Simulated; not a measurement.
# Is this Na3BPd stable against decomposition?

These are results of DFT PBE, scalar-relativistic, plane waves, PAW, not measurements. Settings: cutoff 420 eV, Γ-centred meshes spaced at most about 0.3 Å⁻¹, and about 0.25 Å⁻¹ or finer for metals (2π included), Gaussian smearing. No spin polarisation.

The zero of energy is the elements' standard structures at the same level; no fitted shifts are applied.

Temperature and zero-point effects are left out.

The competitors are the elements and 12 reference phases of this chemical system (from databases or known types, among them B2Pd5, B3Pd16, BPd2, BPd3, BPd4, BPd5, BPd6, Na2B29), relaxed at the same level; other known phases may be missing.

The candidate was reached from: random cell.

```cif
data_structure
_symmetry_space_group_name_H-M 'Pmm2'
_symmetry_Int_Tables_number 25
_cell_length_a 4.8020
_cell_length_b 6.1898
_cell_length_c 3.9908
_cell_angle_alpha 90.000
_cell_angle_beta 90.000
_cell_angle_gamma 90.000
_cell_volume 118.62
loop_
_atom_site_label
_atom_site_type_symbol
_atom_site_symmetry_multiplicity
_atom_site_Wyckoff_symbol
_atom_site_fract_x
_atom_site_fract_y
_atom_site_fract_z
_atom_site_occupancy
Na1 Na 1 c 0.50000 0.00000 0.77638 1
Na2 Na 2 g 0.00000 0.28014 0.27788 1
B1 B 1 d 0.50000 0.50000 0.29388 1
Pd1 Pd 1 d 0.50000 0.50000 0.79360 1
```

Task: Is it stable, and against what?

Result: Not stable. Its formation energy is 0.204 eV/atom. The lowest competing mixture at this composition is this:

| phase | space group | source | share of atoms | ΔE_f (eV/atom) |
| --- | --- | --- | --- | --- |
| Na | - | element | 0.5850 | -0.0014 |
| Na3B20 | Cmmm (No. 65) | Materials Project | 0.1150 | -0.060 |
| BPd2 | Pnnm (No. 58) | COD | 0.3000 | -0.275 |

The lowest database cell of Na (-0.0014) lies slightly below the reference, hence the non-zero entry.

The mixture lies at -0.090 eV/atom, and the candidate lies 0.29 eV/atom above it. The candidate matches no cell in the subsets of the Crystallography Open Database and the Materials Project at hand. A phase this far over the hull is unlikely to be made. Shaken at random and relaxed again it fell by 48 meV/atom, so it probably isn't a firm minimum.
